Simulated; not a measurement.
hypothetical BeTe (rock salt)

```
BeTe
1.0
    0.00000     2.68504     2.68504
    2.68504     0.00000     2.68504
    2.68504     2.68504     0.00000
Te Be
1 1
Direct
  0.00000   0.00000   0.00000
  0.50000   0.50000   0.50000
```

The slice is a {100} plane (indices of the conventional cell) through the point (0.000, 0.000, 0.000) (fractional), spanned by u = [100] and v = [0 1 -1] in vectors of this cell: u (3.80 Å) and v (3.80 Å, at 90° to u). It covers one period; positions are fractions (u, v).

Computed with r2SCAN (plane waves to 500 eV, PAW, scalar-relativistic). k mesh 15×15×15. Inside the PAW spheres the values are not all-electron values, and peaks at nuclei hang on which shells count as valence. BeTe was placed on the rocksalt prototype; in this space group it isn't among the measured cells at hand, so it is a hypothetical phase, unless it forms under other conditions; the measured ambient cells at hand have space group No. 216. BeTe was relaxed with its symmetry unable to fall. Spin-orbit coupling is left out, though Te is heavy.

**Question.** What is the valence density on the shortest Te–Be line in this plane (2.69 Å), at its midpoint?

**Answer.** 0.34 e/Å³.

**Question.** What is the ELF at the midpoint of the shortest Te–Be line in this plane (2.69 Å)?

**Answer.** 0.77.

**Question.** Predict the map of the valence electron density on the slice.

**Answer.** 
```
|9999887755443333222211222233334455778899|
|9988886655443333222211222233334455668888|
|7777665544443333222222222233334444556677|
|6655554444333333222222222233333344445555|
|4444444433333322222222222222333333444444|
|4433333333333322222222222222333333333333|
|3333333333222222222222222222222233333333|
|2222222222222222222211222222222222222222|
|2222222222222222221100112222222222222222|
|1111112222222222110000001122222222221111|
|2222222222222222221100112222222222222222|
|2222222222222222222211222222222222222222|
|3333333333222222222222222222222233333333|
|4433333333333322222222222222333333333333|
|4444444433333322222222222222333333444444|
|6655554444333333222222222233333344445555|
|7777665544443333222222222233334444556677|
|9988886655443333222211222233334455668888|
|9999887755443333222211222233334455778899|
|9999997766444433222211222233444466779999|
```
Scale: ten equal steps from -1.47 (start of '0') to 1.25 (end of '9'), in the order '0123456789'. Values: log₁₀ of the valence density in e/Å³. The map has 20 points along u (two characters each, u = 0 at the left) and 20 along v (v = 0 in the bottom row). The scale is logarithmic, as a density can span decades between atoms and voids.
